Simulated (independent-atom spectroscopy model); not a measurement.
# Ion backscattering of MnVAs₂

Material: MnVAs₂, density 6.978 g/cm³ (from a DFT-relaxed cell). Calculated for a thin film: kinematic factor at the mean atomic weight, Rutherford cross section in the laboratory frame with L'Ecuyer screening, area = atoms × cross section. Energy loss, isotope splitting and nuclear resonances are left out, resolution is ideal, and atoms about as light as the ion give no peak.

Conditions: 2 MeV ⁴He ions, scattering angle 120°.

```csv
energy (keV),assignment,relative intensity,kinematic factor,cross section (b/sr)
1579,V,24.2,0.7896,1.21
1607,Mn,28.7,0.8033,1.43
1704,As,100.0,0.8518,2.49
```

Q: How do the shares of the listed intensity compare with the atomic fractions?

A: As: 65.4 % of the intensity, 50.0 % of the atoms; Mn: 18.7 % of the intensity, 25.0 % of the atoms; V: 15.9 % of the intensity, 25.0 % of the atoms. The Rutherford cross section grows roughly as Z².
